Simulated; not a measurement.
## Li₂Pd: stiffness from a series of strains

```xyz
3
Lattice="4.2267 0.0000 0.0000 -2.1134 3.6604 0.0000 0.0000 0.0000 2.7319" Properties=species:S:1:pos:R:3 pbc="T T T"
Li    0.0000    2.4403    1.3659
Li    2.1134    1.2201    1.3659
Pd    0.0000    0.0000    0.0000
```

Atom numbers follow the list: Li1, Li2, Pd3.

The conventional cell has a = 4.227 Å, b = 4.227 Å, c = 2.732 Å, α = 90.00°, β = 90.00°, γ = 120.00°. Around Li (atom 1) lie 5 Li at 2.44 to 2.73 Å and 6 Pd at 2.80 Å. Pd (atom 3) is surrounded by 2 Pd at 2.73 Å and 12 Li at 2.80 Å.

The geometry is COD entry 1523156, unchecked; take it as a test cell.

Spin polarisation is left out, and whether a magnetic state lies lower isn't shown here.

Level of theory: DFT, LDA, all-electron LAPW, scalar-relativistic.

Numerical set-up: a Γ-centred 11×11×15 k mesh, Fermi–Dirac smearing of 0.08 eV, basis error target 0.5 meV/atom, no spin polarisation.

The strain is applied along the Cartesian axes of the cell as listed (the other components stay zero). Fractional coordinates are held (clamped ions).

σ is the change of stress from the unstrained cell, whose pressure is -4.95 GPa (positive in compression); in σ tension is positive, so slopes are stress–strain coefficients at that pressure. In a metal the k mesh adds noise.

Only quantities that a quadratic follows smoothly over the whole series are listed; rougher ones are left out.

| εxx = εyy | σzz (GPa) | σxx (GPa) |
| --- | --- | --- |
| -0.0200 | -0.62 | -2.06 |
| -0.0100 | -0.28 | -0.98 |
| 0.0000 | 0.00 | 0.00 |
| 0.0200 | 0.43 | 1.72 |

Question: Fit the series and read off the stiffness at zero strain.

Answer: Least-squares fits y = p0 + p1 x + p2 x² to the rows give σzz (GPa): p1 = 26.2, p2 = -240; σxx (GPa): p1 = 94.4, p2 = -430. So C13 + C23 = 26 GPa and C11 + C12 = 94 GPa, for these axes.

Question: One run, at εxx = εyy = 0.0100, is withheld. Predict its row.

Answer: The fits give 0.24, 0.90; the run gave 0.23, 0.90.

Run times: 5 timed runs behind this (inputs of 3 atoms) took 27 to 48 s of wall time each (median 47 s), on one thread of Arm Neoverse V1 or Intel Xeon 6975P-C (Granite Rapids). Launch command: `dft run input.yaml --threads 1 --pin off --max-ram 4096MiB --backend cpu --events-out ev --progress --plain --runs-dir out`. The hosts were shared, and the program was a development build.
